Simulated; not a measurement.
GeO2:
```cif
data_Ge2O4
_chemical_formula_sum 'Ge2 O4'
_space_group_name_H-M_alt 'P42/mnm'
_space_group_IT_number 136
_space_group_name_Hall '-P 4n 2n'
_cell_length_a 4.37929
_cell_length_b 4.37929
_cell_length_c 2.86451
_cell_angle_alpha 90.000
_cell_angle_beta 90.000
_cell_angle_gamma 90.000
loop_
_atom_site_label
_atom_site_type_symbol
_atom_site_symmetry_multiplicity
_atom_site_Wyckoff_symbol
_atom_site_fract_x
_atom_site_fract_y
_atom_site_fract_z
_atom_site_occupancy
Ge1 Ge 2 a 0.00000 0.00000 0.00000 1
O1 O 4 f 0.30582 0.30582 0.00000 1
```

Relaxed at zero pressure with LDA in a plane-wave PAW code.

Q: The volume is lowered by 6 % and shape and atoms relax at that volume. What pressure results, and how do the axes share the change?

A: 18.0 GPa; a -2.5 %, b -2.5 %, c -1.2 %; the energy rises by 29 meV/atom.

Q: The gap sampled on the k-mesh is 1.91 eV before. And after?

A: 2.76 eV.

Q: Give the new structure.

A: 
Space group P4₂/mnm (No. 136); a = 4.272 Å, b = 4.272 Å, c = 2.830 Å, α = 90.00°, β = 90.00°, γ = 90.00°

```json
[
 {"atom": "Ge", "site": "2a", "symmetry": "m.mm", "x": "0.0000", "y": "0.0000", "z": "0.0000"},
 {"atom": "O", "site": "4f", "symmetry": "m.2m", "x": "0.3042", "y": "0.3042", "z": "0.0000"}
]
```

The phase is kept; no other phase was compared at this pressure.

Space group P4_2/mnm (rutile). The LDA relaxation kept the symmetry of its start; phonons on a q-mesh show no instability at zero pressure, and were not computed for the compressed cell. Scalar-relativistic: spin–orbit coupling is off unless named, which matters more the heavier the elements.

Potentials: the later of the program's two PAW sets.
